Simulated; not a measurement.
NbAs (NbAs type, space group I4_1md)

```
CELL_PARAMETERS angstrom
     -1.73679     1.73679     5.87436
      1.73679    -1.73679     5.87436
      1.73679     1.73679    -5.87436
ATOMIC_POSITIONS crystal
  Nb 0.99889 0.99889 0.00000
  Nb 0.74889 0.24889 0.50000
  As 0.41711 0.41711 0.00000
  As 0.16711 0.66711 0.50000
```

E(V) scan at fixed shape, V₀ the volume above. The atoms relax within the cell's symmetry.

The numbers are results of PBE (plane waves to 420 eV, PAW, scalar-relativistic), not measurements. k mesh 19×19×19 (Γ-centred), Fermi-Dirac smearing 0.05 eV. Energies are smeared free energies. At this level the bands of NbAs touch or barely overlap. NbAs is run without spin polarisation. NbAs was relaxed with its symmetry unable to fall. Relaxed NbAs has the space group of a phase filed in the COD or a table of measured cells, and wasn't matched to it further. ΔE is measured from the relaxed starting cell.

Problem. Predict the ΔE (meV/atom) at V/V₀ = 0.840, 0.880, 0.920, 0.960, 1.080, 1.120.

Solution. 
| V/V₀ | ΔE (meV/atom) |
|---|---|
| 0.840 | 316 |
| 0.880 | 164 |
| 0.920 | 67 |
| 0.960 | 16 |
| 1.080 | 50 |
| 1.120 | 106 |

(A scan under strain: stresses follow from slopes of the energy per volume, elastic moduli from its curvatures.)
